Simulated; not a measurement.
AlGaAs$_{2}$ (P-4m2), relaxed with r²SCAN (plane waves, PAW): a = 4.0130 Å, b = 4.0130 Å, c = 5.6654 Å, α = 90.00°, β = 90.00°, γ = 90.00°.

- gap (eV): 1.47
- B₀ by P(V) fit (GPa): 74.1
- K_Hill (GPa): 74.3
- G_Hill (GPa): 46.2
- electron conductivity mass (mₑ): 0.16
- Θ_D (K): 374

**Question.** The same phase is relaxed and computed with PBEsol in the same code. What are the cell and these values now?

**Answer.** a = 4.0108 Å, b = 4.0108 Å, c = 5.6596 Å, α = 90.00°, β = 90.00°, γ = 90.00°.

- gap (eV): 1.01
- B₀ by P(V) fit (GPa): 70.7
- K_Hill (GPa): 70.8
- G_Hill (GPa): 41.2
- electron conductivity mass (mₑ): 0.079
- Θ_D (K): 353

Typed or built starts, not in the databases checked: AlGaAs2, P-4m2 (Ga on 1a, As on 2g, Al on 1c). All cells were relaxed under the symmetry of their starts (and spin orders); stability against distortions was not tested throughout. Scalar-relativistic: spin–orbit coupling is off unless named, which matters more the heavier the elements.

Potentials: the earlier of the program's two PAW sets. The files were generated under PBE; for other functionals the program regenerates the frozen cores, and for LDA and PBEsol the local potential too.

The program is a plane-wave DFT code.
